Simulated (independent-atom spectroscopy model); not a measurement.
## Ion backscattering of ThGe₂Os₂

Material: ThGe₂Os₂, density 13.889 g/cm³ (from a cell in the Crystallography Open Database). Simulated ion backscattering from a thin film (Rutherford cross sections with L'Ecuyer screening, mean atomic weights, no energy loss or resonances); ideal resolution, and atoms about as light as the ion give no peak.

Conditions: 1.5 MeV ⁴He ions, scattering angle 120°.

| energy (keV) | assignment | relative intensity | kinematic factor | cross section (b/sr) |
| --- | --- | --- | --- | --- |
| 1271 | Ge | 17.9 | 0.8475 | 4.15 |
| 1408 | Os | 100.0 | 0.9388 | 23.1 |
| 1424 | Th | 69.7 | 0.9496 | 32.3 |

Q: How do the shares of the listed intensity compare with the atomic fractions?

A: Os: 53.3 % of the intensity, 40.0 % of the atoms; Th: 37.2 % of the intensity, 20.0 % of the atoms; Ge: 9.6 % of the intensity, 40.0 % of the atoms. The Rutherford cross section grows roughly as Z².
